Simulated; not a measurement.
With DFT-PBEsol with PAW potentials, NiO in the nearly rock salt structure (R-3m) relaxes to a = 2.924 Å, c = 7.089 Å. Ni has 6 nearest neighbours from 2.06 Å (octahedral); O has 6 nearest neighbours from 2.06 Å (octahedral). Its formation energy from the elements is -0.60 eV/atom, with no fitted shifts.

It is gapped at this level: 0.73 eV (indirect). Electrons at the band edge weigh 0.90 mₑ (isotropic). The hole mass is 0.48, 0.94, 7.5 mₑ (principal values). The magnetic state found is antiferromagnetic.

An equation-of-state fit gives a bulk modulus of 222 GPa. The elastic constants imply a Debye temperature near 531 K. Perturbation theory gives ε∞ = 22.0 (xx = yy), 22.7 (zz). Letting the ions move raises it to ε0 = 29.8 (xx = yy), 37.2 (zz). Born charges are Ni +2.32, O -2.32 e. Without the LO–TO term the highest mode at Γ lies at 431 cm^-1.

The cell lies within 0.08 Å of space group Fm-3m (rock salt), so the lower symmetry may be a remainder of the relaxation or due to the spin order. The PBEsol relaxation kept the symmetry of its start, as lowered by the spin order. The final state is antiferromagnetic, chosen from 3 collinear starts compared on coarse meshes (ties went to the first, and starts can fall back to one state), not a proven ground state. Textbook magnetic order: antiferromagnetic. No Hubbard U is applied. Point labels and valley counts follow the cell and symmetry of the run, lower than the named group. The references are the lowest solids computed at this level, not always the standard phases (solids in place of the gases).

Potentials: the earlier of the program's two PAW sets. The files were generated under PBE; for other functionals the program regenerates the frozen cores, and for LDA and PBEsol the local potential too.
